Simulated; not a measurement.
Br in space group P6_3/mmc (No. 194; Br on 2c) at seven volumes, DFT-PBE with PAW potentials, shape and atoms relaxed at each. One row is withheld.

```tsv
V (Å³/atom)	P (GPa)
26.157	2.59
27.020	?
27.882	0.71
28.744	0.00
29.607	-0.60
30.469	-1.11
31.331	-1.55
```

Fit the shown pressures and predict the withheld one.

P = (3/2)B₀(x^(7/2) − x^(5/2))[1 + (3/4)(B′ − 4)(x − 1)] with x = (V₀/V)^(2/3). Least squares on the six rows gives V₀ = 28.743 Å³/atom, B₀ = 21.9 GPa, B′ = 4.73. At V = 27.020, x = 1.0421 and P = 1.57 GPa. The run itself gave 1.57 GPa.

A made-up cell: these elements were put on the sites of a structure type; neither database checked (COD, Materials Project) lists it. It is not the usual solid phase (space group No. 64). The cell was relaxed with PBE under the symmetry of its start; whether a distortion lowers the energy is not shown. The substance is a gas or liquid at ambient conditions. This cell holds no Br₂ molecules, unlike real solid bromine: all its atoms sit on equivalent sites of a hexagonal stacking. No dispersion correction was used.

Potentials: the later of the program's two PAW sets.
